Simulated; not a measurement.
RbGdSe2:
```
RbGdSe2
1.0
    2.13491     1.23259     7.94932
   -2.13491     1.23259     7.94932
    0.00000    -2.46518     7.94932
Se Gd Rb
2 1 1
Cartesian
  0.00000   0.00000   5.54416
  0.00000   0.00000  18.30380
  0.00000   0.00000  11.92398
  0.00000   0.00000   0.00000
```
Starting moments (μB, in the order of the atoms Se Se Gd Rb): 0.0 0.0 7.1 0.0.

Relaxed with the unnamed program at the r²SCAN level (PAW). Indices refer to the conventional cell of R-3m, a = b = 4.270 Å, c = 23.848 Å, α = β = 90.00°, γ = 120.00°.

Simulate the powder diffraction pattern (Cu Kα, λ = 1.54184 Å; lines above 1 %) up to 2θ = 90°.

Simulated powder pattern, Cu Kα, λ = 1.54184 Å (kinematic, ideal powder, no thermal factors, no anomalous dispersion; the 30 strongest lines at most, above 1 %, up to 2θ = 90°):

| 2θ (°) | d (Å) | I/Imax (%) | hkl |
|---|---|---|---|
| 11.13 | 7.949 | 27 | (0003) |
| 22.37 | 3.975 | 5.2 | (0006) |
| 24.36 | 3.654 | 2.4 | (1 0 -1 1) |
| 25.22 | 3.532 | 6.4 | (0 1 -1 2) |
| 28.40 | 3.142 | 100 | (1 0 -1 4) |
| 35.84 | 2.506 | 12 | (1 0 -1 7) |
| 38.80 | 2.321 | 34 | (0 1 -1 8) |
| 42.34 | 2.135 | 36 | (1 1 -2 0) |
| 43.91 | 2.062 | 6.0 | (1 1 -2 3) |
| 45.25 | 2.004 | 5.4 | (1 0 -1 10) |
| 45.65 | 1.987 | 4.8 | (0 0 0 12) |
| 48.40 | 1.881 | 4.2 | (1 1 -2 6) |
| 48.69 | 1.870 | 7.2 | (0 1 -1 11) |
| 51.77 | 1.766 | 19 | (0 2 -2 4) |
| 56.64 | 1.625 | 3.1 | (0 2 -2 7) |
| 58.77 | 1.571 | 10.0 | (2 0 -2 8) |
| 59.77 | 1.547 | 4.5 | (0 1 -1 14) |
| 63.69 | 1.461 | 1.9 | (0 2 -2 10) |
| 64.01 | 1.455 | 10 | (1 1 -2 12) |
| 66.46 | 1.407 | 2.8 | (2 0 -2 11) |
| 67.79 | 1.382 | 2.5 | (1 0 -1 16) |
| 69.02 | 1.361 | 16 | (2 1 -3 4) |
| 73.20 | 1.293 | 2.9 | (2 1 -3 7) |
| 74.40 | 1.275 | 4.5 | (1 1 -2 15) |
| 75.06 | 1.265 | 9.7 | (1 2 -3 8) |
| 75.96 | 1.253 | 2.3 | (2 0 -2 14) |
| 77.43 | 1.233 | 6.1 | (3 0 -3 0) |
| 79.49 | 1.206 | 2.1 | (2 1 -3 10) |
| 82.03 | 1.175 | 3.2 | (1 2 -3 11) |
| 86.44 | 1.126 | 5.5 | (1 1 -2 18) |

The workflow started from an entry of the Crystallography Open Database (COD, 153 K). Whether it is the stable phase at ambient conditions was not checked. The r²SCAN relaxation kept the symmetry of its start; its stability against distortions is not shown here. The final state is ferromagnetic, the only order run, not a proven ground state. The cell computed holds one magnetic atom, so no antiferromagnetic order was within reach. Caveat: open 4f shells can settle in a state that is not the lowest. Other orbital occupations within this spin state were not tried. No Hubbard U is applied. Spin–orbit coupling is left out wherever it is not named.

Potentials: the later of the program's two PAW sets.
